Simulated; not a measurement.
## Property card for two-dimensional Nb$_{2}$OSeTe

Nb2OSeTe:
```
CELL_PARAMETERS angstrom
      4.12455     0.00000     0.00000
      0.00000     4.12455     0.00000
      0.00000     0.00000    34.00000
ATOMIC_POSITIONS crystal
  O  0.00000 0.00000 0.48751
  Nb 0.50000 0.00000 0.49689
  Nb 0.00000 0.50000 0.49689
  Te 0.50000 0.50000 0.55676
  Se 0.50000 0.50000 0.44324
```
The layer is periodic in x and y and isolated along z.

Method: DFT-PBE with PAW potentials. Lattice and atoms are relaxed at this level; other levels are named.

Structure:

```json
{
 "In-plane lattice": "a = 4.125 Å",
 "distance_between_the_outermost_nuclei": "3.86 Å"
}
```

Electronic structure:

```json
{
 "electronic_character": "metallic",
 "work_function": "4.10 from the upper, 4.78 eV from the lower vacuum level",
 "step_of_the_vacuum_level_across_the_layer": "0.68 eV",
 "Gap with spin–orbit coupling": "none"
}
```

Phonons:

```json
{
  "highest_zone_centre_frequency": "510 cm⁻¹",
  "Dynamical stability at Γ": "no clearly imaginary mode"
}
```

Space group P4mm (V2Se2O-type). The layer was typed in or built on a layer type; whether it exists free-standing was not checked. Symmetry was held in the PBE relaxation. The workflow began spin-polarised and lost its moments. As this level gives no gap, phonon frequencies hold no LO–TO term and depend on the k-mesh and smearing (Fermi–Dirac, 0.1 eV here). Scalar-relativistic: spin–orbit coupling is off unless named, which matters more the heavier the elements.

Potentials: the later of the program's two PAW sets.
